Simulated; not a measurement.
Ti3Cl2N2:
```xyz
7
Lattice="3.1876 0.0000 0.0000 -1.5938 2.7606 0.0000 0.0000 0.0000 42.0000" Properties=species:S:1:pos:R:3 pbc="T T F"
Cl     0.0000     0.0000    17.1085
Ti     0.0000     1.8404    18.8387
N      1.5938     0.9202    19.7549
Ti     0.0000     0.0000    21.0000
N      0.0000     1.8404    22.2451
Ti     1.5938     0.9202    23.1613
Cl     0.0000     0.0000    24.8915
```
The layer is periodic in x and y and isolated along z.

Relaxed with PBE. Special points in fractions of this cell's reciprocal vectors: Γ (0.000, 0.000, 0.000); M (0.500, 0.000, 0.000); K (0.333, 0.333, 0.000).

Task: List the band energies nearest the Fermi level at these points for PBE in a plane-wave PAW code.

Result: In eV from the Fermi level; about four levels below and three above (degenerate sets whole), none deeper than 8.9 eV; points with the same levels are listed once.

| k | below | above |
|---|---|---|
| Γ | -2.90 -2.90 -1.01 -1.01 | 0.11 0.14 0.14 |
| M | -4.71 -4.12 -3.99 -2.64 | 0.23 0.81 0.98 |
| K | -4.65 -4.65 -0.34 -0.34 -0.28 | 0.36 0.78 0.78 |

Space group P-3m1 (M3X2T2 MXene-type). The layer was typed in or built on a layer type; whether it exists free-standing was not checked. The PBE relaxation kept the symmetry of its start; its stability against distortions is not shown here. The run is not spin-polarised. Without spin polarisation and U, an open-shell compound can come out a false metal.

Potentials: the later of the program's two PAW sets.
